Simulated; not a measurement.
An input:

Input:
```yaml
crystal:
  lattice:
    - [4.0042430183, 0.0, 0.0]
    - [-2.0021215091, 3.4677761768, 0.0]
    - [0.0, 0.0, 13.1452674661]
  atoms:
    - { symbol: Ge, position: [0.0, 0.0, 0.4068154952] }
    - { symbol: Ge, position: [0.0, 0.0, 0.5931845048] }
    - { symbol: Ge, position: [0.0, 0.0, 0.9068154952] }
    - { symbol: Ge, position: [0.0, 0.0, 0.0931845048] }
    - { symbol: Ge, position: [0.3333333333, 0.6666666667, 0.3441306361] }
    - { symbol: Ge, position: [0.6666666667, 0.3333333333, 0.6558693639] }
    - { symbol: Ge, position: [0.6666666667, 0.3333333333, 0.8441306361] }
    - { symbol: Ge, position: [0.3333333333, 0.6666666667, 0.1558693639] }
kpoints:
  mp_grid: { grid: [12, 12, 3] }
  band_path:
    path:
      - [[0.0, 0.0, 0.0], [0.5, 0.0, 0.0], [0.3333333333, 0.3333333333, 0.0], [0.0, 0.0, 0.0], [0.0, 0.0, 0.5], [0.5, 0.0, 0.5], [0.3333333333, 0.3333333333, 0.5], [0.0, 0.0, 0.5]]  # Γ-M-K-Γ-A-L-H-A
      - [[0.5, 0.0, 0.5], [0.5, 0.0, 0.0]]  # L-M
      - [[0.3333333333, 0.3333333333, 0.5], [0.3333333333, 0.3333333333, 0.0]]  # H-K
    npoints: 12
basis: { xc_grid: 2 }
hamiltonian:
  xc: pbesol
  pseudopotentials: { kind: paw }
scf:
  n_extra_bands: 16
  convergence: { dr2_threshold: 0.0000000001 }
  occupations: { method: gaussian, width: 0.05 }
checkpoint: { write: metal.run }
output:
  forces: true
  stress: true
  eigenvalues: true
  cutoff_correction: 700 eV
  dos:
    e_range: [-15.0, 12.0]
    de: 0.05
    nscf_kmesh: { grid: [18, 18, 5] }
    projected: { site_lists: { cell: [Ge] } }
```

Question: How many symmetry operations and irreducible k-points will the run report?

Answer: 24 operations, 38 of 432 k-points.

Question: With a cutoff of 420 eV, how many plane waves at Γ?

Answer: 3583.

It took roughly 3 core-minutes on shared server cores.

Space group P6_3/mmc. The first step of the workflow began from a Materials Project structure, measured or hypothetical; the Crystallography Open Database copy checked does not list it. It is not the phase usual at ambient conditions (space group No. 227). The cell was relaxed with PBEsol under the symmetry of its start; its stability against distortions is not shown here.

Potentials: the later of the program's two PAW sets.

The program is a plane-wave DFT code.
